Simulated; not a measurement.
Input:

Input:
```yaml
crystal:
  lattice:
    - [0.0, 2.95409045, 2.95409045]
    - [2.95409045, 0.0, 2.95409045]
    - [2.95409045, 2.95409045, 0.0]
  atoms:
    - { symbol: In, position: [0.0, 0.0, 0.0] }
    - { symbol: P, position: [0.25, 0.25, 0.25] }
kpoints:
  mp_grid: { grid: [8, 8, 8] }
hamiltonian:
  xc: r2scan
  pseudopotentials: { paw: { folder: ./paw }, kind: paw }
scf:
  occupations: { method: gaussian, width: 0.01 }
relax:
  f_tol: 0.01
  max_steps: 60
  cell: { stress_tol: 0.008 }
output: { eigenvalues: true }
```

Output (shortened):

```
Pseudopotential: In, paw, valence charge 13
Pseudopotential: P, paw, valence charge 5
Functional definition: r2SCAN
Crystal: 2 atoms, lattice volume = 51.559 Å³
Basis set: ecut = 500 eV, 1363 PW (Γ), exchange–correlation on 128×128×128 points (64 copies of the dense FFT grid, shifted against one another)
Bands: 13, of which v1, the nominal top of the filled ones, is band 9 counted from 1 (8 counted from 0)
Symmetry: 24 space group operations
Space group: F-43m (ITA 216), of the structure as read, at distance tolerance 3.7e-5 Å
k-points: 29 of 512 (time reversal used)
SCF iter   1: F=—  HF=-6371.882685 eV  |F-HF|=—  |Δ(HF+E_count)|=         —  Δρ=3.51e-2  dr2=7.94e-1  dr2_τ=2.23e-2  ethr=3.10e-3  ⟨swp⟩=6.6  Hψ=2665  notcnv=0
preconditioner: auto → none
SCF iter   2: F=—  HF=-6371.784513 eV  |F-HF|=—  |Δ(HF+E_count)|=   9.82e-2  Δρ=1.64e-2  dr2=8.59e-2  dr2_τ=1.96e-3  ethr=3.10e-3  ⟨swp⟩=3.1  Hψ=847  notcnv=0
SCF iter   3: F=—  HF=-6371.799335 eV  |F-HF|=—  |Δ(HF+E_count)|=   1.48e-2  Δρ=5.89e-3  dr2=1.37e-2  dr2_τ=5.24e-4  ethr=4.77e-4  ⟨swp⟩=2.8  Hψ=641  notcnv=0
SCF iter   4: F=—  HF=-6371.800596 eV  |F-HF|=—  |Δ(HF+E_count)|=   1.26e-3  Δρ=8.64e-4  dr2=3.15e-4  dr2_τ=1.08e-5  ethr=7.59e-5  ⟨swp⟩=3.2  Hψ=763  notcnv=0
SCF iter   5: F=—  HF=-6371.800508 eV  |F-HF|=—  |Δ(HF+E_count)|=   8.80e-5  Δρ=1.72e-4  dr2=5.90e-6  dr2_τ=4.13e-7  ethr=1.75e-6  ⟨swp⟩=2.0  Hψ=754  notcnv=0
SCF iter   6: F=—  HF=-6371.800513 eV  |F-HF|=—  |Δ(HF+E_count)|=   5.37e-6  Δρ=2.41e-5  dr2=3.97e-7  dr2_τ=4.99e-9  ethr=3.28e-8  ⟨swp⟩=2.9  Hψ=690  notcnv=0
SCF iter   7: F=-6371.800513 eV  HF=-6371.800513 eV  |F-HF|=2.26e-9  |Δ(HF+E_count)|=   7.20e-8  Δρ=3.73e-6  dr2=7.92e-9  dr2_τ=9.82e-11  ethr=5.56e-10  ⟨swp⟩=6.4  Hψ=1962  notcnv=0
SCF 1 converged in 7 iterations: F = -6371.800513 eV  dr2 = 7.92e-9
relax step   1: F+E_penalty+E_count = -6371.80051326 eV  Δ(F+E_penalty+E_count) = +0.000e0 eV  max|allowed force component| = 2.220e-16 eV/Å  Δτ_max = 0.0000 Å  P = -0.026 GPa  Ω = 51.559 Å³  (7 SCF iters, dr2 threshold 1.00e-7 eV, accepted)
Crystal: 2 atoms, lattice volume = 51.534 Å³
Basis set: ecut = 500 eV, 1291 PW (Γ), exchange–correlation on 128×128×128 points (64 copies of the dense FFT grid, shifted against one another)
iter 1 solved again at ethr=1.19e-9 eV; its pass at ethr=3.10e-3 eV (dr2=2.13e-7 eV) is discarded
SCF iter   1: F=—  HF=-6371.800513 eV  |F-HF|=—  |Δ(HF+E_count)|=         —  Δρ=1.47e-5  dr2=1.97e-7  dr2_τ=9.49e-7  ethr=1.19e-9  ⟨swp⟩=3.0  Hψ=2802  notcnv=0
preconditioner: auto → none
SCF iter   2: F=—  HF=-6371.800516 eV  |F-HF|=—  |Δ(HF+E_count)|=   3.47e-6  Δρ=1.31e-5  dr2=1.36e-7  dr2_τ=1.03e-9  ethr=1.09e-9  ⟨swp⟩=2.0  Hψ=638  notcnv=0
SCF iter   3: F=—  HF=-6371.800516 eV  |F-HF|=—  |Δ(HF+E_count)|=  5.73e-10  Δρ=6.04e-6  dr2=2.81e-8  dr2_τ=8.50e-10  ethr=7.54e-10  ⟨swp⟩=2.0  Hψ=490  notcnv=0
SCF iter   4: F=-6371.800516 eV  HF=-6371.800516 eV  |F-HF|=2.60e-10  |Δ(HF+E_count)|=   7.31e-9  Δρ=1.32e-6  dr2=5.86e-10  dr2_τ=4.30e-11  ethr=9.41e-12  ⟨swp⟩=4.2  Hψ=1690  notcnv=0
SCF 2 converged in 4 iterations: F = -6371.800516 eV  dr2 = 5.86e-10
relax step   2: F+E_penalty+E_count = -6371.80051606 eV  Δ(F+E_penalty+E_count) = -2.805e-6 eV  max|allowed force component| = 1.318e-16 eV/Å  Δτ_max = 0.0000 Å  P = +0.006 GPa  Ω = 51.534 Å³  energy of the carried Pulay correction = +1.296e-6 eV  (4 SCF …
Crystal: 2 atoms, lattice volume = 51.534 Å³
iter 1 solved again at ethr=1.25e-6 eV; its pass at ethr=3.10e-3 eV (dr2=2.25e-4 eV) is discarded
SCF iter   1: F=—  HF=-6371.800513 eV  |F-HF|=—  |Δ(HF+E_count)|=         —  Δρ=3.33e-6  dr2=2.75e-9  dr2_τ=5.33e-10  ethr=1.25e-6  ⟨swp⟩=3.4  Hψ=3820  notcnv=0
preconditioner: auto → none
SCF iter   2: F=—  HF=-6371.800516 eV  |F-HF|=—  |Δ(HF+E_count)|=   2.67e-6  Δρ=2.36e-6  dr2=2.07e-9  dr2_τ=3.89e-10  ethr=1.53e-11  ⟨swp⟩=3.8  Hψ=873  notcnv=0
SCF iter   3: F=—  HF=-6371.800516 eV  |F-HF|=—  |Δ(HF+E_count)|=  5.13e-10  Δρ=1.38e-6  dr2=5.98e-10  dr2_τ=4.05e-11  ethr=1.15e-11  ⟨swp⟩=2.0  Hψ=635  notcnv=0
SCF iter   4: F=—  HF=-6371.800516 eV  |F-HF|=—  |Δ(HF+E_count)|=  4.00e-11  Δρ=2.38e-7  dr2=2.65e-11  dr2_τ=5.27e-13  ethr=3.32e-12  ⟨swp⟩=2.0  Hψ=638  notcnv=0
SCF iter   5: F=—  HF=-6371.800516 eV  |F-HF|=—  |Δ(HF+E_count)|=  1.00e-11  Δρ=1.59e-7  dr2=1.20e-11  dr2_τ=1.27e-12  ethr=1.47e-13 (applied; sched 1.00e-12)  ⟨swp⟩=2.9  Hψ=665  notcnv=0
SCF iter   6: F=—  HF=-6371.800516 eV  |F-HF|=—  |Δ(HF+E_count)|=  2.73e-12  Δρ=1.05e-7  dr2=3.67e-12  dr2_τ=1.90e-13  ethr=6.64e-14 (applied; sched 1.00e-12)  ⟨swp⟩=1.1  Hψ=381  notcnv=0
SCF iter   7: F=—  HF=-6371.800516 eV  |F-HF|=—  |Δ(HF+E_count)|=  1.82e-12  Δρ=5.12e-8  dr2=7.96e-13  dr2_τ=5.78e-14  ethr=2.04e-14 (applied; sched 1.00e-12)  ⟨swp⟩=1.3  Hψ=398  notcnv=0
SCF iter   8: F=-6371.800516 eV  HF=-6371.800516 eV  |F-HF|=9.09e-13  |Δ(HF+E_count)|=    0.00e0  Δρ=2.51e-8  dr2=1.73e-13  dr2_τ=1.87e-14  ethr=1.00e-12  ⟨swp⟩=5.3  Hψ=1482  notcnv=0
SCF 3 converged in 8 iterations: F = -6371.800516 eV  dr2 = 1.73e-13
relax step   3: F+E_penalty+E_count = -6371.80051609 eV  Δ(F+E_penalty+E_count) = -2.574e-8 eV  max|allowed force component| = 9.599e-17 eV/Å  Δτ_max = 0.0000 Å  P = +0.006 GPa  Ω = 51.534 Å³  stress off target by 6.32e-3 GPa  SCF on the basis re-selected at …
basis re-selected at this cell: Δ(F+E_penalty+E_count) = -2.574e-8 eV, ΔP =  0.000 GPa vs the last step
the relaxation is at rest under the 24 symmetry operations that the run kept from its start: a minimum is not shown …
SCF converged after 8 iterations
Free energy (F): -6371.800516 eV
Harris-Foulkes:  -6371.800516 eV  (|F-HF|=9.09e-13)
Internal energy: -6371.800516 eV  (E = F + TS)
E sigma→0 (E₀):  -6371.800516 eV
Fermi energy:    7.066913 eV
--- Per-component energies (eV) ---
  E_band       = -65.295509
  E_kinetic    = 286.788742
  E_local      = -1346.379953  (includes V_loc(G=0)·N_el)
  E_nonlocal   = 359.181560
  E_hartree    = 540.759060
  E_xc         = -199.145169
  E_vxc        = -159.179644  (∫ρ·V_xc dr)
  E_paw        = -4802.727873  (= ΣΔE_a)
  E_vpaw       = -296.579115  (= ΣTr[D̂ρ^β])
  E_aug_tail   = -0.000083  (compensation charges beyond the density's cutoff)
  E_vtau       = 9.354857  (kinetic-family band-sum trace: ∫τ·v_τ [+ j·A + Jᵃ·Aᵃ] dr)
  E_ewald      = -1211.151508
  E_core_change = 0.874707  (= ΣΔE_core)
  E_smearing   =  0.000000  (= −TS)
  E_closure    =  0.000000  (closes the sum)
  Σ components = -6371.800516   (vs F -6371.800516, Δ=0.00e0)
  [band-id]    e_kinetic+e_local+e_nonlocal+2·e_hartree+e_vxc+e_vpaw+e_augmentation_tail+e_vtau = -65.295515   (vs E_band -65.295509, Δ=-5.45e-6)
--- Forces (eV/Å), atoms counted from 1 ---
  atom   1  In     0.00000000     0.00000000     0.00000000
  atom   2  P      0.00000000     0.00000000     0.00000000
  max |Σ_I F_I| component: 7.40e-17 eV/Å
--- Stress (GPa, compression-positive) ---
        0.006316       0.000000       0.000000
        0.000000       0.006316       0.000000
        0.000000       0.000000       0.006316
  P = ⅓ Tr σ = 0.0063 GPa (0.063 kbar)
--- Band table (eV; the first three rows and the last of 29) ---
  k-point 0: bands = ["-8.0949", "-8.0949", "-8.0949", "-7.9378", "-7.9378", "-5.2803", "6.5553", "6.5553", "6.5553", "7.5784", "10.9799", "10.9799", "10.9799"]
  k-point 1: bands = ["-8.1141", "-8.0875", "-8.0875", "-7.9377", "-7.9377", "-5.0993", "5.0573", "6.3712", "6.3712", "8.4889", "11.1287", "11.2595", "11.2595"]
  k-point 2: bands = ["-8.1579", "-8.0716", "-8.0716", "-7.9351", "-7.9351", "-4.5961", "3.1158", "6.0001", "6.0001", "8.6518", "11.6865", "11.6865", "12.2325"]
  k-point 28: bands = ["-8.2507", "-8.0332", "-7.9985", "-7.9575", "-7.9227", "-2.8337", "0.9409", "3.5943", "3.6591", "11.1249", "11.2401", "12.5274", "13.1287"]
--- Relaxed structure (2 steps of the walk, 2 accepted, 1 SCFs on fresh bases) ---
  F+E_penalty+E_count = -6371.80051609 eV   max|allowed force component| = 9.599e-17 eV/Å   (the final SCF, on the basis selected at the relaxed cell)
  cell:  # Å, volume = 51.5342 Å³
    - [0.0, 2.953623563242398, 2.953623563242398]
    - [2.953623563242398, 0.0, 2.953623563242398]
    - [2.953623563242398, 2.953623563242398, 0.0]
  atoms:
    - { symbol: In, position: [0.0, 0.0, 0.0] }
    - { symbol: P, position: [0.24999999999999997, 0.24999999999999997, 0.24999999999999997] }
```

Cost: very roughly 30 core-seconds on shared cores.

The r²SCAN relaxation kept the symmetry of its start. Spin–orbit coupling is left out wherever it is not named.

Potentials: the earlier of the program's two PAW sets. The files were generated under PBE; for other functionals the program regenerates the frozen cores, and for LDA and PBEsol the local potential too.

The program is a plane-wave DFT code.
